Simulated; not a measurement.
Input file:

```yaml
crystal:
  lattice:
    - [4.216704, 0.0, 0.0]
    - [0.0, 4.216704, 0.0]
    - [0.0, 0.0, 4.216704]
  atoms:
    - { symbol: Cd, position: [0.0, 0.5, 0.5] }
    - { symbol: Cd, position: [0.5, 0.0355728076, 0.5] }
    - { symbol: Cd, position: [0.5, 0.5, 0.0] }
    - { symbol: Ir, position: [0.0, 0.0, 0.0] }
basis:
  ecutwfc: 420
kpoints:
  mp_grid: { grid: [10, 10, 10] }
hamiltonian:
  xc: pbesol
scf:
  occupations: { method: gaussian, width: 0.1 }
output:
  forces: true
  stress: true
  eigenvalues: true
```

Run as
```bash
dft run input.yaml --threads 1 --pin off --max-ram 1331MiB --backend cpu --events-out ev --progress --plain --runs-dir out
```

Theory: DFT PBEsol, scalar-relativistic, plane waves, PAW.

Abridged output:

```
Pseudopotentials: kind: paw
Pseudopotential: Cd, paw, valence charge 20, recommended cutoff 420 eV (normal)
Pseudopotential: Ir, paw, valence charge 17, recommended cutoff 420 eV (normal)
Functional definition: PBEsol
Crystal: 4 atoms, lattice volume = 74.975 Å³
Basis set: ecut = 420 eV, 1419 PW (Γ), exchange–correlation on 60×60×60 points (8 copies of the dense FFT grid, shifted against one another)
Bands: 47, of which v1, the nominal top of the filled ones, is band 39 counted from 1 (38 counted from 0)
Symmetry: 8 space group operations
Space group: P4mm (ITA 99), of the structure as read, at distance tolerance 4.2e-5 Å
k-points: 126 of 1000 (time reversal used)
Initial density: superposition of atomic densities (neutral atoms: chi_scale 0, normalization atom), corrected by the library's trained network
Initial wavefunctions: pseudopotential atomic-orbital guess
Functional: x = pbesol(κ = 0.804, μ = 0.12345679), c = pbesol(β = 0.046)
SCF iter   1: F=—  HF=-36350.743135 eV  |F-HF|=—  |Δ(HF+E_count)|=         —  Δρ=1.02e-2  dr2=1.27e-1  ethr=1.77e-3  ⟨swp⟩=6.1  Hψ=19834  notcnv=0  defer=87
SCF iter   2: F=—  HF=-36350.727267 eV  |F-HF|=—  |Δ(HF+E_count)|=   1.59e-2  Δρ=5.20e-3  dr2=3.75e-2  ethr=1.64e-4  ⟨swp⟩=1.0  Hψ=6935  notcnv=0  defer=97
SCF iter   3: F=—  HF=-36350.721174 eV  |F-HF|=—  |Δ(HF+E_count)|=   6.09e-3  Δρ=7.10e-4  dr2=4.79e-4  ethr=4.87e-5  ⟨swp⟩=2.0  Hψ=6172  notcnv=0  defer=97
SCF iter   4: F=—  HF=-36350.721135 eV  |F-HF|=—  |Δ(HF+E_count)|=   3.89e-5  Δρ=2.59e-4  dr2=6.37e-5  ethr=6.22e-7  ⟨swp⟩=2.7  Hψ=8954  notcnv=0  defer=97
SCF iter   5: F=—  HF=-36350.721188 eV  |F-HF|=—  |Δ(HF+E_count)|=   5.31e-5  Δρ=6.60e-5  dr2=2.75e-6  ethr=8.27e-8  ⟨swp⟩=2.4  Hψ=9704  notcnv=0  defer=97
SCF iter   6: F=—  HF=-36350.721188 eV  |F-HF|=—  |Δ(HF+E_count)|=   6.99e-8  Δρ=1.48e-5  dr2=2.08e-7  ethr=3.58e-9  ⟨swp⟩=2.9  Hψ=9986  notcnv=0  defer=97
SCF iter   7: F=-36350.721188 eV  HF=-36350.721188 eV  |F-HF|=3.90e-9  |Δ(HF+E_count)|=   1.88e-8  Δρ=2.75e-6  dr2=7.47e-9  ethr=1.30e-10  ⟨swp⟩=8.5  Hψ=21576  notcnv=0
SCF 1 converged in 7 iterations: F = -36350.721188 eV  dr2 = 7.47e-9
SCF converged after 7 iterations
Free energy (F): -36350.721188 eV
Harris-Foulkes:  -36350.721188 eV  (|F-HF|=3.90e-9)
Internal energy: -36350.712501 eV  (E = F + TS)
E sigma→0 (E₀):  -36350.716844 eV
Entropy (-TS):   -0.008687 eV (-2.172 meV/atom)
Fermi energy:    17.016643 eV
--- Per-component energies (eV) ---
  E_band       = -1227.474333
  E_kinetic    = 2137.530789
  E_local      = -9531.974489  (includes V_loc(G=0)·N_el)
  E_nonlocal   = 183.531410
  E_hartree    = 4396.991073
  E_xc         = -793.269785
  E_vxc        = -963.380725  (∫ρ·V_xc dr)
  E_paw        = -21126.542901  (= ΣΔE_a)
  E_vpaw       = -1847.168089  (= ΣTr[D̂ρ^β])
  E_aug_tail   = 0.000088  (compensation charges beyond the density's cutoff)
  E_ewald      = -11618.269850
  E_core_change = 1.291164  (= ΣΔE_core)
  E_smearing   = -0.008687  (= −TS)
--- Forces (eV/Å), atoms counted from 1 ---
  atom   1  Cd     0.00000000     0.42760379     0.00000000
  atom   2  Cd     0.00000000    -0.83678572     0.00000000
  atom   3  Cd     0.00000000     0.42760379     0.00000000
  atom   4  Ir     0.00000000    -0.01842775     0.00000000
--- Stress (GPa, compression-positive) ---
       -6.668959       0.000000       0.000000
        0.000000      -6.788638       0.000000
        0.000000       0.000000      -6.668959
  P = ⅓ Tr σ = -6.7089 GPa (-67.089 kbar)
--- Band table (eV; the first three rows and the last of 126) ---
  k-point 0: bands = ["-85.6585", "-85.6429", "-85.6396", "-74.0994", "-46.8167", "-46.8036", "-46.8036", "-46.6994", "-46.6994", "-46.6843", "-46.6832", "-46.6829", "-46.6829", "-30.9760", "-30.9744", "-30.9744", "6.9918", "7.3104", "7.3104", "7.3156", "7.6675", "7.6846", "7.8314", "8.4347", "8.4347", "8.4388", "8.7446", "8.7562", "9.1830", "9.2247", "9.2247", "9.2268", "14.9354", "14.9407", "16.0911", "16.0916", "16.0916", "16.8404", "16.8404", "16.8691", "20.3865", "21.5605", "21.5813", "24.8743", "24.8743", "24.8888", "25.8882"]
  k-point 1: bands = ["-85.6585", "-85.6429", "-85.6397", "-74.0994", "-46.8170", "-46.8034", "-46.8026", "-46.7002", "-46.6994", "-46.6841", "-46.6832", "-46.6832", "-46.6830", "-30.9760", "-30.9746", "-30.9744", "7.0298", "7.3209", "7.3433", "7.3504", "7.6871", "7.7183", "7.9274", "8.4079", "8.4404", "8.4574", "8.7173", "8.7555", "9.1482", "9.1623", "9.1781", "9.2284", "14.7124", "14.9365", "15.8017", "15.8071", "16.0908", "16.4450", "17.2399", "17.2651", "20.6460", "21.4272", "22.1196", "24.7590", "24.8024", "24.8937", "25.3910"]
  k-point 2: bands = ["-85.6584", "-85.6427", "-85.6400", "-74.0994", "-46.8176", "-46.8028", "-46.8001", "-46.7023", "-46.6994", "-46.6841", "-46.6838", "-46.6836", "-46.6827", "-30.9761", "-30.9751", "-30.9744", "7.1357", "7.3544", "7.4403", "7.4485", "7.7328", "7.8195", "8.1959", "8.3648", "8.4537", "8.4748", "8.6480", "8.7589", "8.9971", "9.0094", "9.0979", "9.2283", "13.8963", "14.9356", "15.4061", "15.4111", "16.0273", "16.0771", "17.9800", "17.9956", "20.8670", "21.0845", "23.6184", "24.2201", "24.2210", "24.4675", "24.7589"]
  k-point 125: bands = ["-85.6578", "-85.6416", "-85.6416", "-74.0993", "-46.8448", "-46.7846", "-46.7785", "-46.7175", "-46.7175", "-46.7047", "-46.6720", "-46.6720", "-46.6663", "-30.9774", "-30.9758", "-30.9758", "7.3711", "7.4154", "7.4154", "7.4478", "7.9831", "8.0278", "8.0278", "8.3767", "8.4091", "8.4091", "8.6515", "8.6525", "9.1383", "9.1383", "9.1605", "13.9105", "13.9139", "13.9139", "14.3580", "15.3939", "15.4244", "15.4244", "16.2316", "16.2369", "17.7038", "19.2401", "19.2401", "19.2565", "30.1647", "30.4052", "30.4164"]
```

The calculation finished and met its thresholds.

Spin–orbit coupling is left out, which can shift energies with elements as heavy as these.

Time and hardware: the PBEsol single point behind this (4 atoms in its input) took 41 s on one thread (processor not recorded). The program was a development build.
